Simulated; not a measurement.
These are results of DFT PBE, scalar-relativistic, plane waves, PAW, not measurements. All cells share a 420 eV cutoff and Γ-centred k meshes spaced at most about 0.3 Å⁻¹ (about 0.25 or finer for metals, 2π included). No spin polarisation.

Each guess is relaxed in cell and atoms at zero pressure, on a coarse mesh first where it starts far from rest and then on a converged one. The steps can't lower the symmetry of the start, but it can rise. Energies are static (0 K, no zero-point motion).

Two unrelaxed guesses for SiBI:

Guess 1.

```
Si B I
1.0
     3.89515    0.00000    0.00000
     0.00000    3.89515    0.00000
     0.00000    0.00000    8.08924
Si B I
2 2 2
Direct
  0.50000 0.00000 0.16392
  0.00000 0.50000 0.83608
  0.00000 0.00000 0.00000
  0.50000 0.50000 0.00000
  0.50000 0.00000 0.66297
  0.00000 0.50000 0.33703
```

Guess 2.

```
Si B I
1.0
     4.98242   -2.93349    0.00000
     4.98242    2.93349    0.00000
    -3.20270    0.00000    4.83025
Si B I
2 2 2
Direct
  0.50000 0.00000 0.00000
  0.00000 0.50000 0.00000
  0.00000 0.00000 0.00000
  0.00000 0.00000 0.50000
  0.40630 0.40630 0.67299
  0.59370 0.59370 0.32701
```

Problem. Where do they end, and which end is lower?

Solution. Guess 1 ends lower, by 0.47 eV/atom. Guess 1: P4/nmm at 20.5 Å³/atom → P4/nmm at 20.1 Å³/atom; Guess 2: C2/m at 23.5 Å³/atom → C2/m at 22.7 Å³/atom. The shortest distance is 2.15 Å (Si–B) in the end of guess 1 and 2.02 Å (Si–B) in the end of guess 2. The end of guess 2 holds Si–Si chains (shortest 2.34 Å); in the end of guess 1 the shortest Si–Si distance is 3.38 Å. End of guess 1. Conventional cell: a = 3.384 Å, c = 10.520 Å. Si has 4 B at 2.15 Å and 4 I at 3.05 Å; B has 4 Si at 2.15 Å, 4 B at 2.39 Å, 4 B at 3.38 Å and 4 I at 3.63 Å; around I lie 4 Si at 3.05 Å, 4 I at 3.38 Å and 4 B at 3.63 Å. End of guess 2. Conventional cell: a = 6.603 Å, b = 4.676 Å, c = 8.812 Å, β = 90.4°. Around Si lie 2 B at 2.02 Å, 2 Si at 2.34 Å and 2 I at 3.15 Å; B on its first site is surrounded by 4 Si at 2.02 Å; I has 3 B at 2.80–2.97 Å and 2 Si at 3.15 Å; 1 more site not described.

Ends held by symmetry can be saddle points. Even the lowest of the cells shown lies +0.64 eV/atom against the elements. No dispersion correction is applied, so the spacing and binding between layers, chains or molecules are poorly described (P4/nmm), and this can change margins and order among such cells. Spin–orbit coupling, which can matter for I, is left out. Some structure types and database cells were kept out of the candidates from the start, so a known form may be missing.
